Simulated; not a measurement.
A relaxation computed with an electronic-structure code, from input to last step.

```yaml
crystal:
  lattice:
    - [0.0, 3.918788879, 3.918788879]
    - [3.918788879, 0.0, 3.918788879]
    - [3.918788879, 3.918788879, 0.0]
  atoms:
    - { symbol: Sr, position: [0.25, 0.25, 0.25] }
    - { symbol: Sr, position: [0.75, 0.75, 0.75] }
    - { symbol: Ni, position: [0.0, 0.0, 0.0], spin: 0.72 }
    - { symbol: Os, position: [0.5, 0.5, 0.5], spin: 1.57 }
    - { symbol: O, position: [0.7707, 0.2293, 0.2293], spin: 0.15 }
    - { symbol: O, position: [0.2293, 0.7707, 0.2293], spin: 0.15 }
    - { symbol: O, position: [0.2293, 0.7707, 0.7707], spin: 0.15 }
    - { symbol: O, position: [0.7707, 0.2293, 0.7707], spin: 0.15 }
    - { symbol: O, position: [0.2293, 0.2293, 0.7707], spin: 0.15 }
    - { symbol: O, position: [0.7707, 0.7707, 0.2293], spin: 0.15 }
basis:
  ecutwfc: 420
kpoints:
  mp_grid: { grid: [4, 4, 4] }
hamiltonian:
  xc: pbe
scf:
  occupations: { method: gaussian, width: 0.1 }
  lower_state_search: "off"
output:
  forces: true
  stress: true
  eigenvalues: true
  populations: true
magnetization:
  spin_polarized: true
relax:
  adjacent_minimum: "off"
  f_tol: 0.04
  max_steps: 70
  cell: { stress_tol: 0.4 }
```

```bash
dft run input.yaml --threads 1 --pin off --max-ram 2560MiB --backend cpu --events-out ev --progress --plain --runs-dir out
```

The calculation used DFT PBE, scalar-relativistic, plane waves, PAW.

Of 6 frames 6 are shown, positions in Å and forces in eV/Å; the SCF threshold varies from step to step. Steps run on the plane waves of an earlier cell, with a Pulay correction in the pressure. The basis is chosen afresh for the last frame, the zero of the energies, and at times for earlier ones too; energy and pressure can step there, also at an unchanged geometry. Where two frames share a geometry here, they differ by under 2 meV/atom and 0.3 GPa.

```xyz
10
Lattice="0.0000 3.9188 3.9188 3.9188 0.0000 3.9188 3.9188 3.9188 0.0000" Properties=species:S:1:pos:R:3:forces:R:3 pbc="T T T" step=1 free_energy_over_end_meV_per_atom=311.36 pressure_GPa=0.73
Sr    1.9594    1.9594    1.9594    0.0000    0.0000    0.0000
Sr    5.8782    5.8782    5.8782    0.0000    0.0000    0.0000
Ni    0.0000    0.0000    0.0000    0.0000    0.0000    0.0000
Os    3.9188    3.9188    3.9188    0.0000    0.0000    0.0000
O     1.7972    3.9188    3.9188    4.6617    0.0000    0.0000
O     3.9188    1.7972    3.9188    0.0000    4.6617    0.0000
O     6.0404    3.9188    3.9188   -4.6617    0.0000    0.0000
O     3.9188    6.0404    3.9188    0.0000   -4.6617    0.0000
O     3.9188    3.9188    1.7972    0.0000    0.0000    4.6617
O     3.9188    3.9188    6.0404    0.0000    0.0000   -4.6617
10
Lattice="0.0000 3.8276 3.8276 3.8276 0.0000 3.8276 3.8276 3.8276 0.0000" Properties=species:S:1:pos:R:3:forces:R:3 pbc="T T T" step=2 free_energy_over_end_meV_per_atom=119.72 pressure_GPa=13.58
Sr    1.9138    1.9138    1.9138    0.0000    0.0000    0.0000
Sr    5.7414    5.7414    5.7414    0.0000    0.0000    0.0000
Ni    0.0000    0.0000    0.0000    0.0000    0.0000    0.0000
Os    3.8276    3.8276    3.8276    0.0000    0.0000    0.0000
O     1.8535    3.8276    3.8276    2.5292    0.0000    0.0000
O     3.8276    1.8535    3.8276    0.0000    2.5292    0.0000
O     5.8017    3.8276    3.8276   -2.5292    0.0000    0.0000
O     3.8276    5.8017    3.8276    0.0000   -2.5292    0.0000
O     3.8276    3.8276    1.8535    0.0000    0.0000    2.5292
O     3.8276    3.8276    5.8017    0.0000    0.0000   -2.5292
10
Lattice="0.0000 3.9878 3.9878 3.9878 0.0000 3.9878 3.9878 3.9878 0.0000" Properties=species:S:1:pos:R:3:forces:R:3 pbc="T T T" step=3 free_energy_over_end_meV_per_atom=15.87 pressure_GPa=-0.61
Sr    1.9939    1.9939    1.9939    0.0000    0.0000    0.0000
Sr    5.9816    5.9816    5.9816    0.0000    0.0000    0.0000
Ni    0.0000    0.0000    0.0000    0.0000    0.0000    0.0000
Os    3.9878    3.9878    3.9878    0.0000    0.0000    0.0000
O     2.0809    3.9878    3.9878   -1.0129    0.0000    0.0000
O     3.9878    2.0809    3.9878    0.0000   -1.0129    0.0000
O     5.8946    3.9878    3.9878    1.0129    0.0000    0.0000
O     3.9878    5.8946    3.9878    0.0000    1.0129    0.0000
O     3.9878    3.9878    2.0809    0.0000    0.0000   -1.0129
O     3.9878    3.9878    5.8946    0.0000    0.0000    1.0129
10
Lattice="0.0000 3.9743 3.9743 3.9743 0.0000 3.9743 3.9743 3.9743 0.0000" Properties=species:S:1:pos:R:3:forces:R:3 pbc="T T T" step=4 free_energy_over_end_meV_per_atom=3.70 pressure_GPa=-2.62
Sr    1.9872    1.9872    1.9872    0.0000    0.0000    0.0000
Sr    5.9615    5.9615    5.9615    0.0000    0.0000    0.0000
Ni    0.0000    0.0000    0.0000    0.0000    0.0000    0.0000
Os    3.9743    3.9743    3.9743    0.0000    0.0000    0.0000
O     2.0322    3.9743    3.9743    0.1929    0.0000    0.0000
O     3.9743    2.0322    3.9743    0.0000    0.1929    0.0000
O     5.9165    3.9743    3.9743   -0.1929    0.0000    0.0000
O     3.9743    5.9165    3.9743    0.0000   -0.1929    0.0000
O     3.9743    3.9743    2.0322    0.0000    0.0000    0.1929
O     3.9743    3.9743    5.9165    0.0000    0.0000   -0.1929
10
Lattice="0.0000 3.9547 3.9547 3.9547 0.0000 3.9547 3.9547 3.9547 0.0000" Properties=species:S:1:pos:R:3:forces:R:3 pbc="T T T" step=5 free_energy_over_end_meV_per_atom=1.38 pressure_GPa=0.01
Sr    1.9774    1.9774    1.9774    0.0000    0.0000    0.0000
Sr    5.9321    5.9321    5.9321    0.0000    0.0000    0.0000
Ni    0.0000    0.0000    0.0000    0.0000    0.0000    0.0000
Os    3.9547    3.9547    3.9547    0.0000    0.0000    0.0000
O     2.0238    3.9547    3.9547   -0.0081    0.0000    0.0000
O     3.9547    2.0238    3.9547    0.0000   -0.0081    0.0000
O     5.8857    3.9547    3.9547    0.0081    0.0000    0.0000
O     3.9547    5.8857    3.9547    0.0000    0.0081    0.0000
O     3.9547    3.9547    2.0238    0.0000    0.0000   -0.0081
O     3.9547    3.9547    5.8857    0.0000    0.0000    0.0081
10
Lattice="0.0000 3.9547 3.9547 3.9547 0.0000 3.9547 3.9547 3.9547 0.0000" Properties=species:S:1:pos:R:3:forces:R:3 pbc="T T T" step=6 free_energy_over_end_meV_per_atom=0.00 pressure_GPa=0.17
Sr    1.9774    1.9774    1.9774    0.0000    0.0000    0.0000
Sr    5.9321    5.9321    5.9321    0.0000    0.0000    0.0000
Ni    0.0000    0.0000    0.0000    0.0000    0.0000    0.0000
Os    3.9547    3.9547    3.9547    0.0000    0.0000    0.0000
O     2.0238    3.9547    3.9547   -0.0080    0.0000    0.0000
O     3.9547    2.0238    3.9547    0.0000   -0.0080    0.0000
O     5.8857    3.9547    3.9547    0.0080    0.0000    0.0000
O     3.9547    5.8857    3.9547    0.0000    0.0080    0.0000
O     3.9547    3.9547    2.0238    0.0000    0.0000   -0.0080
O     3.9547    3.9547    5.8857    0.0000    0.0000    0.0080
```

The start puts this composition into another compound's structure type, which needn't suit it. At the end the space group is Fm-3m (tolerance 0.05 Å).

It took 69 s on 1 thread of Arm Neoverse V2, with other jobs on the host, peak memory 0.48 GiB.

The k mesh is coarse. Spin-orbit coupling is left out, which matters for the bands of heavy elements. Moments started parallel, and an antiferromagnetic order may lie lower.